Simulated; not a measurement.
Here is the system:

Generalised stacking fault of ZrN (rock salt) on the {100} plane. The cell below holds the perfect crystal with the plane normal along z; tilting its third vector by the shift puts one fault into each cell, between planes 2.29 Å apart, at fixed cell height.

```
CELL_PARAMETERS angstrom
      3.24292     0.00000     0.00000
      0.00000     3.24292     0.00000
      1.62146     1.62146     6.87927
ATOMIC_POSITIONS crystal
  N  0.00000 0.00000 0.83333
  N  0.33333 0.33333 0.16667
  N  0.66667 0.66667 0.50000
  Zr 0.83333 0.83333 0.16667
  Zr 0.16667 0.16667 0.50000
  Zr 0.50000 0.50000 0.83333
```

In-plane vectors a = (3.243, 0.000) Å, b = (0.000, 3.243) Å, area 10.52 Å². The shift is s times the vector a (length 3.243 Å), so s = 1 restores the start. The shift is rigid: no atom relaxes. γ = [E(shift) − E(0)] / area.

Method: r2SCAN (plane waves to 500 eV, PAW, scalar-relativistic). k mesh 12×12×12 (Γ-centred), Fermi-Dirac smearing 0.05 eV. Energies are extrapolated to zero smearing. With partly filled bands, the k mesh leaves noise in γ, roughly 0.02 J/m² as judged from a few cases. Faults lie only 6.9 Å apart, and holding the cell height and the atoms raises γ above its relaxed value. ZrN is run without spin polarisation. ZrN was relaxed with its symmetry unable to fall. The zero of γ is zero shift.

The scan covers s from 0.000 to 0.917 in 12 points.

Q: At which s is γ highest?

A: s = 0.500.

Q: Does γ have a local minimum between the ends of the line, and at which s?

A: No computed point is one.

Q: What is the highest γ among twelve even steps of s?

A: 4.03 J/m².

(The slope of γ gives the shear force per area between the displaced halves; near zero shift its curvature is an elastic stiffness.)
